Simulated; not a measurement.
A starting guess for TeMo:

```
CELL_PARAMETERS angstrom
      3.05664     0.00000     0.00000
      0.00000     3.05664     0.00000
      0.00000     0.00000     4.23629
ATOMIC_POSITIONS crystal
  Mo 0.00000 0.00000 0.00000
  Te 0.50000 0.50000 0.50000
```

Problem. What pressure does PBE (plane waves, PAW) find here?

Solution. -0.9 GPa.

Problem. Cell and atoms are relaxed under the start's symmetry. What changes?

Solution. The volume shrinks by 6.3 % and the energy changes by -593 meV/atom; the cell ends almost cubic, close to the CsCl type (Pm-3m), though still P4/mmm by a slight difference between a and c. Structure at the end of this first relaxation, on a coarse k-mesh:
```
CELL_PARAMETERS angstrom
      3.33457     0.00000     0.00000
      0.00000     3.33457     0.00000
      0.00000     0.00000     3.33595
ATOMIC_POSITIONS crystal
  Mo 0.00000 0.00000 0.00000
  Te 0.50000 0.50000 0.50000
```

The start of the workflow was typed in or built on a structure type; neither database checked (COD, Materials Project) lists it. Whether it is the stable phase at ambient conditions was not checked. The PBE relaxation kept the symmetry of its start; whether a distortion lowers the energy is not shown. No spin polarisation was allowed. Its formation energy is positive at this level, so the cell may be metastable or incomplete. Spin–orbit coupling is left out wherever it is not named.

Potentials: the later of the program's two PAW sets.
